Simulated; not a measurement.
InAg₃ (Cu3Au type, Pm-3m) at seven volumes, LDA in a plane-wave PAW code, scaled uniformly. One row is withheld.

```
V (Å³/atom)  P (GPa)
-----------  -------
15.510         15.03
16.021          9.02
16.533             ?
17.044          0.01
17.555         -3.29
18.067         -5.94
18.578         -8.07
```

Problem. Fit the shown pressures and predict the withheld one.

Solution. P = (3/2)B₀(x^(7/2) − x^(5/2))[1 + (3/4)(B′ − 4)(x − 1)] with x = (V₀/V)^(2/3). Least squares on the six rows gives V₀ = 17.045 Å³/atom, B₀ = 121 GPa, B′ = 5.86. At V = 16.533, x = 1.0205 and P = 4.03 GPa. The run itself gave 4.08 GPa.

The workflow started from a Materials Project entry (that database holds measured and hypothetical structures alike); the Crystallography Open Database files this formula in space group No. 221, but the cells were not matched. Its standing as an ambient phase is unchecked. The cell was relaxed with LDA under the symmetry of its start; of distortions, only those at the zone centre were tested. No spin polarisation was allowed.

Potentials: the later of the program's two PAW sets.
